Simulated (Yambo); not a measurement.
Yambo run on RbNO₃ (space group Pmmn, No. 59). The wavefunctions are LDA (Quantum ESPRESSO, PseudoDojo norm-conserving, 84 Ry, without SOC) ones on a 2×2×2 mesh (32 occupied bands); a = 5.3101 Å, b = 5.7714 Å, c = 4.8902 Å, α = β = γ = 90.00°.

Yambo input:

```
rim_cut
gw0
dyson
el_el_corr
HF_and_locXC
ppa
em1d
RandQpts= 1000000
RandGvec= 1 Ry
EXXRLvcs= 84 Ry
VXCRLvcs= 336 Ry
Chimod= "HARTREE"
% BndsRnXp
 1 | 282 |
%
NGsBlkXp= 8 Ry
% LongDrXp
 1.0 | 1.0 | 1.0 |
%
PPAPntXp= 27.2114 eV
% GbndRnge
 1 | 182 |
%
GTermKind= "none"
DysSolver= "n"
ExtendOut
% QPkrange
 2 | 2 | 32 | 33 |
%
```

k points by index: 2 = (0, 0, -0.5).

Resulting energies as the program prints them:

```
#    K-point    Band    Eo [eV]    E [eV]    E-Eo [eV]    Vxc [eV]    Vnlxc [eV]    Sc|Eo [eV]    Sc|E [eV]    dSc/dw|Eo [eV]    Re(Z)    Im(Z)
#
    2    32    0.000000    -1.310380    -1.310380    -20.37953    -26.89117    4.886304    5.201262    -6.539794    0.806233    -0.001145
    2    33    3.048730    5.740171    2.691442    -17.81851    -12.73610    -1.811694    -2.390962    -5.856457    0.822894    -0.001008
```
(The two width columns are left out.) Convergence of these settings isn't established.

Geometry of the Materials Project entry, not relaxed at this level.

The structure is a Materials Project entry; no match was found in the copy of COD used, and its stability was not checked.
